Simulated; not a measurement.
CsICl₂:
```
CsICl2
1.0
    3.17515     1.83317     4.15392
   -3.17515     1.83317     4.15392
    0.00000    -3.66635     4.15392
Cs I Cl
1 1 2
Direct
  0.00000   0.00000   0.00000
  0.50000   0.50000   0.50000
  0.70544   0.70544   0.70544
  0.29456   0.29456   0.29456
```

Relaxed with r²SCAN.

Question: Map the electron localisation function on the plane through (0.000, 0.000, 0.000) spanned by u = [1, 0, 0] and v = [-1, 1, 1] in lattice vectors, from r²SCAN in a plane-wave PAW code.

Answer: x is the fraction of u, y of v (the angle between them is 102°; rows are the nearest grid lines); atoms in the plane: Cs at (0.00, 0.00), I at (0.00, 0.50), Cl at (0.41, 0.71), Cl at (0.59, 0.29).
```
y \ x   0.000  0.107  0.179  0.286  0.357  0.464  0.536  0.643  0.714  0.821  0.893   1.00
------  -----  -----  -----  -----  -----  -----  -----  -----  -----  -----  -----  -----
1.00    0.000  0.686  0.897  0.473  0.022  0.004  0.004  0.022  0.473  0.897  0.686  0.000
0.925   0.748  0.897  0.794  0.034  0.024  0.135  0.067  0.016  0.330  0.888  0.860  0.748
0.850   0.819  0.423  0.036  0.332  0.752  0.780  0.656  0.082  0.025  0.634  0.813  0.819
0.775   0.020  0.022  0.266  0.863  0.897  0.831  0.823  0.558  0.067  0.018  0.032  0.020
0.700   0.434  0.146  0.440  0.819  0.449  0.575  0.870  0.666  0.091  0.054  0.331  0.434
0.625   0.703  0.404  0.409  0.797  0.813  0.886  0.853  0.190  0.026  0.771  0.875  0.703
0.550   0.253  0.434  0.382  0.325  0.480  0.487  0.149  0.018  0.192  0.740  0.654  0.253
0.450   0.253  0.654  0.740  0.192  0.018  0.149  0.487  0.480  0.325  0.382  0.434  0.253
0.375   0.703  0.875  0.771  0.026  0.190  0.853  0.886  0.813  0.797  0.409  0.404  0.703
0.300   0.434  0.331  0.054  0.091  0.666  0.870  0.575  0.449  0.819  0.440  0.146  0.434
0.225   0.020  0.032  0.018  0.067  0.558  0.823  0.831  0.897  0.863  0.266  0.022  0.020
0.150   0.819  0.813  0.634  0.025  0.082  0.656  0.780  0.752  0.332  0.036  0.423  0.819
0.0750  0.748  0.860  0.888  0.330  0.016  0.067  0.135  0.024  0.034  0.794  0.897  0.748
0.000   0.000  0.686  0.897  0.473  0.022  0.004  0.004  0.022  0.473  0.897  0.686  0.000
```

The density is the valence pseudo-density with augmentation charge, so density and ELF within about 1 Å of a nucleus are not all-electron values.

Space group R-3m. The workflow started from a Materials Project entry (that database holds measured and hypothetical structures alike); the Crystallography Open Database files this formula in space group No. 166, but the cells were not matched. Whether it is the stable phase at ambient conditions was not checked. The cell was relaxed with r²SCAN under the symmetry of its start; whether a distortion lowers the energy is not shown. Spin–orbit coupling is left out wherever it is not named.

Potentials: the later of the program's two PAW sets.
